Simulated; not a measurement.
Structure from Materials Project entry mp-1001604 (possibly hypothetical), not relaxed further.

Input and log of a run on LuTlS2: DFT, r2SCAN, PAW with the program's default frozen-core files, scalar-relativistic.

Command: `dft run input.yaml --threads 1 --pin off --max-ram 4096MiB --backend cpu --events-out ev --progress --plain --runs-dir out` The run took about 37 s on 1 thread of a shared machine.

```yaml
crystal:
  lattice:
    - [1.9599665987, 1.1315872434, 7.50157702]
    - [-1.9599665987, 1.1315872434, 7.50157702]
    - [0.0, -2.2631744868, 7.50157702]
  atoms:
    - { symbol: Lu, position: [0.0, 0.0, 0.0] }
    - { symbol: Tl, position: [0.5, 0.5, 0.5] }
    - { symbol: S, position: [0.73113416, 0.73113416, 0.73113416] }
    - { symbol: S, position: [0.26886584, 0.26886584, 0.26886584] }
kpoints:
  mp_grid: { grid: [7, 7, 7] }
  band_path:
    path:
      - [0.0, 0.0, 0.0]
      - [0.5, 0.5, 0.5]
      - [0.8181635394, 0.1818364606, 0.5]
      - [0.5, -0.1818364606, 0.1818364606]
      - [0.5, 0.0, 0.0]
      - [0.0, 0.0, 0.0]
      - [0.3409182303, -0.3409182303, 0.0]
      - [0.6590817697, 0.0, 0.3409182303]
      - [0.5, 0.0, 0.5]
    npoints: 14
scf:
  occupations: { method: fermi_dirac, width: 0.02 }
hamiltonian:
  xc: r2scan
  pseudopotentials: { kind: paw }
output:
  forces: true
  stress: true
  eigenvalues: true
  efg: { contact_densities: true }
  populations: true
  bader: true
  dos: { projected: true, de: 0.2, e_range: [-14, 8] }
  write_density: true
  write_potential: true
  elf: true
  volumetric_format: npy
```

Output:

```
basis.fft_grid_basis auto: the FFT boxes are laid along the combinations [[1, -1, 0], [0, 1, 0], [0, -1, 1]] of the cell's own vectors, 3.920, 7.836 and 3.920 Å long. The dense box has 30×60×30 points. Along the cell's own vectors, as sized, it would have 60×60×60, 4.00 times as many. Of the 12 symmetry operations that the crystal satisfies within crystal.symmetry.tolerance (time reversal apart; of a slab, those that keep its plane) the dense box along the cell's own vectors carries 12, and the one as laid loses 8 of those. basis.fft_grid_basis: typed keeps the cell's own vectors: state it where this run's energies or levels are differenced outside the engine with another run's, or held beside a run that keeps those vectors. Those combinations have planes normal to reciprocal vector 3, as the cell's own vectors have. Each planar average written beside output.write_density, output.write_potential has a row for each plane of the box: 30. The volumetric files lie along those combinations, not along the cell's own vectors: a cube or XSF file states them, and fields.json those of NumPy files.
Lu: projections on atomic orbitals take those of the free atom [Kr 4d10] 4f14 5s2 5p6 5d1 6s2, of charge +0.00 (hamiltonian.pseudopotentials.projection_atoms); the dataset's partial waves leave at most 5.1e-5 of an orbital's norm unspanned inside its sphere
Lu, Tl: output.efg is read without spin–orbit coupling, which moves field gradients at and beside such atoms by some per cent and up to a factor of two; PAW files take it under magnetization.noncollinear and magnetization.spin_orbit
Engine: dft
Pseudopotentials: kind: paw
Pseudopotential: Lu, paw, valence charge 25, recommended cutoff 500 eV (meta_gga)
Pseudopotential: Tl, paw, valence charge 13, recommended cutoff 500 eV (meta_gga)
Pseudopotential: S, paw, valence charge 6, recommended cutoff 500 eV (meta_gga)
Functional definition: r2SCAN
  parameter k0 = 0.174
  parameter k1 = 0.065
  parameter a1 = 4.9479
  exchange = r2scan_x(k0 = k0, k1 = k1, a1 = a1)
  correlation = r2scan_c
Crystal: 4 atoms, lattice volume = 99.825 Å³
Basis set: ecut = 500 eV, 2541 PW (Γ), FFT grids on a1−a2, a2, −a2+a3, exchange–correlation on 120×240×120 points (64 copies of the dense FFT grid, shifted against one another)
Bands: 30, of which v1, the nominal top of the filled ones, is band 25 counted from 1 (24 counted from 0)
Symmetry: 12 space group operations
Space group: R-3m (ITA 166), of the structure as read, at distance tolerance 4.6e-5 Å
k-points: 44 of 343
Non-local potential: Lu, projectors of the file, l = 0: 3, l = 1: 2, l = 2: 2, l = 3: 3
Non-local potential: Tl, projectors of the file, l = 0: 2, l = 1: 2, l = 2: 2, l = 3: 1
Non-local potential: S, projectors of the file, l = 0: 2, l = 1: 2, l = 2: 2
PAW form: soft (Blöchl's): semilocal exchange-correlation on the pseudo side does not see the compensation charge
PAW frozen core: Lu, regenerated for the run's functional (the file was generated under x = pbe(κ = 0.804, μ = 0.2195149727645171), c = pbe(β = 0.06672455060314922))
PAW frozen core: Tl, regenerated for the run's functional (the file was generated under x = pbe(κ = 0.804, μ = 0.2195149727645171), c = pbe(β = 0.06672455060314922))
PAW frozen core: S, regenerated for the run's functional (the file was generated under x = pbe(κ = 0.804, μ = 0.2195149727645171), c = pbe(β = 0.06672455060314922))
PAW one-centre angular grid: Lu, 974 points (default); XC on 160 Gauss nodes
PAW one-centre angular grid: Tl, 590 points (default); XC on 160 Gauss nodes
PAW one-centre angular grid: S, 302 points (default); XC on 160 Gauss nodes
Initial density: superposition of atomic densities (neutral atoms: chi_scale 0, normalization atom), corrected by the library's trained network
Initial wavefunctions: pseudopotential atomic-orbital guess
Functional: x = r2scan, c = r2scan; τ floored in thin density (d = 2e-4 eV/Å³)
SCF iter   1: F=—  HF=-28020.666308 eV  |F-HF|=—  |Δ(HF+E_count)|=         —  Δρ=7.32e-3  dr2=3.76e-2  dr2_τ=2.87e-2  ethr=1.77e-3  ⟨swp⟩=6.9  Hψ=5727  notcnv=0
preconditioner: auto → Resta (q_TF=auto, 2.431 Å⁻¹)  ε∞=6.4  [insulator: Δε(μ)=1.593 eV  Ē_g=10.328 eV  σ=0.020 eV  W_gap=1.00  n_scr=28 (ndim 8)  ℏωp=24.1 eV  f_vac=0.014  D(μ)=0.00/eV (n_scr^D=0)  ε∞_Penn≈6.4]
SCF iter   2: F=—  HF=-28020.679504 eV  |F-HF|=—  |Δ(HF+E_count)|=   1.32e-2  Δρ=4.50e-3  dr2=1.40e-2  dr2_τ=3.10e-3  ethr=7.51e-5  ⟨swp⟩=3.1  Hψ=3127  notcnv=0  defer=44
SCF iter   3: F=—  HF=-28020.669950 eV  |F-HF|=—  |Δ(HF+E_count)|=   9.55e-3  Δρ=2.57e-3  dr2=4.61e-3  dr2_τ=2.08e-4  ethr=2.81e-5  ⟨swp⟩=3.0  Hψ=2690  notcnv=0  defer=44
SCF iter   4: F=—  HF=-28020.669798 eV  |F-HF|=—  |Δ(HF+E_count)|=   1.52e-4  Δρ=5.93e-4  dr2=2.43e-4  dr2_τ=3.64e-5  ethr=9.22e-6  ⟨swp⟩=2.0  Hψ=2944  notcnv=0  defer=44
SCF iter   5: F=—  HF=-28020.669859 eV  |F-HF|=—  |Δ(HF+E_count)|=   6.05e-5  Δρ=1.56e-4  dr2=2.49e-5  dr2_τ=1.15e-6  ethr=4.87e-7  ⟨swp⟩=2.0  Hψ=1330  notcnv=0  defer=44
SCF iter   6: F=—  HF=-28020.669869 eV  |F-HF|=—  |Δ(HF+E_count)|=   1.01e-5  Δρ=3.46e-5  dr2=1.61e-6  dr2_τ=8.53e-8  ethr=4.98e-8  ⟨swp⟩=2.1  Hψ=2010  notcnv=0  defer=44
SCF iter   7: F=-28020.669869 eV  HF=-28020.669869 eV  |F-HF|=1.98e-9  |Δ(HF+E_count)|=   3.40e-7  Δρ=7.36e-6  dr2=8.10e-8  dr2_τ=4.91e-9  ethr=2.00e-10  ⟨swp⟩=12.7  Hψ=11568  notcnv=0
SCF 1 converged in 7 iterations: F = -28020.669869 eV  dr2 = 8.10e-8
  greatest PAW one-centre occupation: 0.996 electrons in one spin orbital (limit 2), on the Lu atom at site 0 (counted from 0), in its partial waves of l = 0
NSCF: frozen V_eff on 113 k-points
SCF converged after 7 iterations
Free energy (F): -28020.669869 eV
Harris-Foulkes:  -28020.669869 eV  (|F-HF|=1.98e-9)
Internal energy: -28020.669869 eV  (E = F + TS)
E sigma→0 (E₀):  -28020.669869 eV
Fermi energy:    9.523021 eV
--- Per-component energies (eV) ---
  E_band       = -111.069062
  E_kinetic    = 966.506857
  E_local      = -9620.275590  (includes V_loc(G=0)·N_el)
  E_nonlocal   = 944.074453
  E_hartree    = 4062.531448
  E_xc         = -619.625734
  E_vxc        = -641.203481  (∫ρ·V_xc dr)
  E_paw        = -18791.449753  (= ΣΔE_a)
  E_vpaw       = 78.034923  (= ΣTr[D̂ρ^β])
  E_aug_tail   = 0.000033  (compensation charges beyond the density's cutoff)
  E_vtau       = 36.739204  (kinetic-family band-sum trace: ∫τ·v_τ [+ j·A + Jᵃ·Aᵃ] dr)
  E_ewald      = -4963.929334
  E_core_change = 1.497751  (= ΣΔE_core)
  E_smearing   = -0.000000  (= −TS)
  E_closure    = 0.000000  (closes the sum)
  Σ components = -28020.669869   (vs F -28020.669869, Δ=0.00e0)
--- Forces (eV/Å), atoms counted from 1 ---
  atom   1  Lu    -0.00000000    -0.00000000     0.00000000
  atom   2  Tl     0.00000000     0.00000000     0.00000000
  atom   3  S     -0.00000000    -0.00000000     0.08884132
  atom   4  S      0.00000000     0.00000000    -0.08884132
  max |Σ_I F_I| component: 3.47e-18 eV/Å
--- Stress (GPa, compression-positive) ---
        0.361379       0.000000       0.000000
        0.000000       0.361379       0.000000
        0.000000       0.000000       0.448880
  P = ⅓ Tr σ = 0.3905 GPa (3.905 kbar)
--- PAW observables at the nuclei: V_zz in 10²¹ V/m², potentials from the cell's mean, atoms counted from 1 ---
  atom   1  Lu V_zz =    +3.856164   η = 0.0000   by run symmetry: allowed
            electrostatic potential = -13866.700798 V   contact ρ = 6961535.930578 e/Å³
  atom   2  Tl V_zz =    -8.397382   η = 0.0000   by run symmetry: allowed
            electrostatic potential = -17132.663648 V   contact ρ = 15277500.664889 e/Å³
  atom   3  S  V_zz =    +1.024195   η = 0.0000   by run symmetry: allowed
            electrostatic potential = -1636.497163 V   contact ρ = 19736.100681 e/Å³
  atom   4  S  V_zz =    +1.024195   η = 0.0000   by run symmetry: allowed
            electrostatic potential = -1636.497163 V   contact ρ = 19736.100681 e/Å³
--- Band table (eV; the first three rows and the last of 44) ---
  k-point 0: bands = ["-48.6201", "-18.7173", "-18.6036", "-18.6036", "-4.6909", "-3.6364", "-2.7107", "-2.7107", "-2.6447", "-2.5380", "-2.5380", "1.7694", "4.1809", "4.1982", "4.1982", "4.2623", "4.2792", "4.2792", "4.3092", "6.0636", "6.0636", "6.3662", "6.7692", "7.7598", "7.7598", "12.0767", "12.0767", "12.3171", "12.9765", "14.7146"]
  k-point 1: bands = ["-48.6194", "-18.7112", "-18.6313", "-18.6095", "-4.5235", "-3.6771", "-2.7130", "-2.6792", "-2.6194", "-2.5433", "-2.5186", "2.0157", "4.1890", "4.2017", "4.2061", "4.2645", "4.2753", "4.2782", "4.2968", "5.4638", "6.0428", "6.1184", "7.1937", "7.5155", "7.5695", "11.8056", "12.4595", "12.4962", "12.8441", "13.7209"]
  k-point 2: bands = ["-48.6179", "-18.7002", "-18.6901", "-18.6227", "-4.1358", "-3.7315", "-2.7331", "-2.6073", "-2.5679", "-2.5551", "-2.4773", "2.6239", "4.1692", "4.2217", "4.2297", "4.2696", "4.2759", "4.2774", "4.2780", "5.0230", "5.2138", "6.1805", "6.9156", "7.1294", "7.4524", "11.2879", "11.9376", "12.8544", "13.2248", "13.5481"]
  k-point 43: bands = ["-48.6194", "-18.7113", "-18.6313", "-18.6095", "-4.4375", "-3.7905", "-2.7174", "-2.6791", "-2.6164", "-2.5432", "-2.5399", "2.3612", "4.1932", "4.2065", "4.2455", "4.2642", "4.2782", "4.2892", "4.2968", "4.6894", "6.0888", "6.1070", "6.8865", "7.5298", "8.4194", "11.7258", "12.5022", "12.7215", "12.8712", "13.8380"]
--- Löwdin populations: 4 sites ---
  site symbol       q [e]
     0     Lu     24.3227
     1     Tl     12.7543
     2      S      6.4105
     3      S      6.4105
  spilling = 0.002038 (of n_electrons = 50.000000)
--- Bader charges: 4 sites ---
  site symbol  charge [e]  shift [e]
     0     Lu      1.9869     0.0003
     1     Tl      0.6234     0.0000
     2      S     -1.3051     0.0001
     3      S     -1.3051     0.0001
  estimated error of the sums over rays = 4.3e-4 e
```
